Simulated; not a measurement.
Data:

NaCrO$_{2}$:
```cif
data_Cr2Na2O4
_chemical_formula_sum 'Na2 Cr2 O4'
_space_group_name_H-M_alt 'P 1'
_space_group_IT_number 1
_cell_length_a 5.57449
_cell_length_b 5.57449
_cell_length_c 5.03789
_cell_angle_alpha 81.887
_cell_angle_beta 98.113
_cell_angle_gamma 149.015
loop_
_space_group_symop_operation_xyz
  'x, y, z'
loop_
_atom_site_label
_atom_site_type_symbol
_atom_site_fract_x
_atom_site_fract_y
_atom_site_fract_z
_atom_site_occupancy
Na1 Na 0.75000 0.25000 0.25000 1
Cr1 Cr 0.00000 0.00000 0.00000 1
O1 O 0.40063 0.59937 0.13169 1
O2 O 0.09937 0.90063 0.36831 1
Na2 Na 0.25000 0.75000 0.75000 1
Cr2 Cr 0.50000 0.50000 0.50000 1
O3 O 0.90063 0.09937 0.63169 1
O4 O 0.59937 0.40063 0.86831 1
```
The run is spin-polarised.

This is the PBEsol-relaxed structure.

Problem. All from DFT-PBEsol with PAW potentials, unless another level is named. Estimate the magnetic order.

Solution. antiferromagnetic.

Problem. And the Bader charges?

Solution. Na +0.84, Cr +1.67, O -1.26 e.

Space group C2/m. The first step of the workflow began from a Materials Project structure, measured or hypothetical; the Crystallography Open Database copy checked does not list it. Whether it is the stable phase at ambient conditions was not checked. The cell lies within 0.15 Å of space group R-3m, so the lower symmetry may be a remainder of the relaxation or due to the spin order. Symmetry was held in the PBEsol relaxation, as lowered by the spin order; whether a distortion lowers the energy is not shown. Spin order of the final state: antiferromagnetic, chosen from 4 collinear starts compared on coarse meshes (ties went to the first, and starts can fall back to one state), not a proven ground state. No Hubbard U is applied.

Potentials: the later of the program's two PAW sets.
